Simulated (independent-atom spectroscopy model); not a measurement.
X-ray reflectivity of Pd / TaN / InSb / Si

Calculated: specular X-ray reflectivity by Parratt recursion with Névot-Croce roughness and Henke factors; no beam divergence or background; θ is the grazing angle of incidence, not 2θ. Photon energy 8047.8 eV; layers from the top.

| layer | density (g/cm³) | thickness (nm) | roughness of its top (nm) |
| --- | --- | --- | --- |
| Pd | 12 | 5.24 | 0.68 |
| TaN | 12.42 | 6.22 | 0.74 |
| InSb | 5.1 | 2.44 | 0.64 |
| Si | 2.33 | substrate | 0.81 |

(θ (°), log₁₀ R): (0.100, -0.02), (0.150, -0.03), (0.200, -0.04), (0.250, -0.05), (0.300, -0.07), (0.350, -0.10), (0.400, -0.15), (0.450, -0.27), (0.500, -0.57), (0.550, -1.19), (0.600, -1.60), (0.650, -1.46), (0.700, -1.50), (0.750, -1.71), (0.800, -2.08), (0.850, -2.59), (0.900, -2.94), (0.950, -2.81), (1.000, -2.69), (1.050, -2.70), (1.100, -2.83), (1.150, -3.09), (1.200, -3.49), (1.250, -3.85), (1.300, -3.70), (1.350, -3.50), (1.400, -3.44), (1.450, -3.53), (1.500, -3.77), (1.550, -4.21), (1.600, -4.99), (1.650, -4.92), (1.700, -4.47), (1.750, -4.33), (1.800, -4.39), (1.850, -4.62), (1.900, -5.06), (1.950, -5.87), (2.000, -5.82), (2.050, -5.33), (2.100, -5.17), (2.150, -5.20), (2.200, -5.37), (2.250, -5.71), (2.300, -6.27), (2.350, -7.03), (2.400, -6.61), (2.450, -6.30), (2.500, -6.24), (2.550, -6.33), (2.600, -6.57), (2.650, -7.00), (2.700, -7.77), (2.750, -8.07), (2.800, -7.48), (2.850, -7.27), (2.900, -7.26), (2.950, -7.40), (3.000, -7.69), (3.050, -8.21)

The reflectivity stays below one half from 0.5° on. Away from its ends the grid shows 7 minima deeper than 0.02 in log₁₀ R, and log₁₀ R is -8.2 at 3.05°.
